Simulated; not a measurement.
Relaxed polymorphs of W. Computed with r2SCAN (plane waves to 500 eV, PAW, scalar-relativistic). One row is withheld; estimate it from its structure type, its coordination and the trend of the others.

| structure | coordination | E − E(first row) (eV/atom) | V (Å³/atom) |
|---|---|---|---|
| Im-3m, cI2, bcc (W type) | W 8 (cubic)+6 | 0.00 | 15.93 |
| Pm-3n, cP8, A15 (β-W) | – | 0.11 | 16.15 |
| P6₃/mmc, hP2, hcp (Mg type) | W 12 (anticuboctahedral) | 0.57 | 16.31 |
| Fm-3m, cF4, fcc (Cu type) | W 12 (cuboctahedral) | (withheld) | (withheld) |
| P6/mmm, hP4 | – | 0.58 | 16.49 |
| P6₃/mmc, hP4, AFLOW prototype A_hP4_194_ac (A3', as in La) | – | 0.55 | 16.27 |

Problem. What belongs in the gaps?

Solution. 
- Fm-3m, cF4, fcc (Cu type), E − E(first row) (eV/atom): 0.56
- Fm-3m, cF4, fcc (Cu type), V (Å³/atom): 16.22

The withheld cell: Fm-3m (No. 225), cF4, fcc (Cu type); a = b = c = 4.018 Å, α = β = γ = 90.00°; W 4a (0.000, 0.000, 0.000). Coordination numbers (neighbours up to the widest gap in distance over summed covalent radii, below 1.35; n+m marks a second, longer set).

Probably no minimum, since a slightly shaken restart fell lower: P6₃/mmc, hP4, AFLOW prototype A_hP4_194_ac (A3', as in La) (by 0.55 eV/atom, to Im-3m). Each run could gain symmetry but not lose that of its start, so entries can be saddle points. From databases, or of a type measured for this composition: Im-3m, cI2, bcc (W type); Pm-3n, cP8, A15 (β-W, a known metastable phase); Fm-3m, cF4, fcc (Cu type); the others are generated cells (placed on structure types, drawn at random, substituted or restacked) that were not matched to a known phase here. Static energies at zero pressure. The runs use different k-meshes, so differences are rounded accordingly. No spin polarisation in the result.
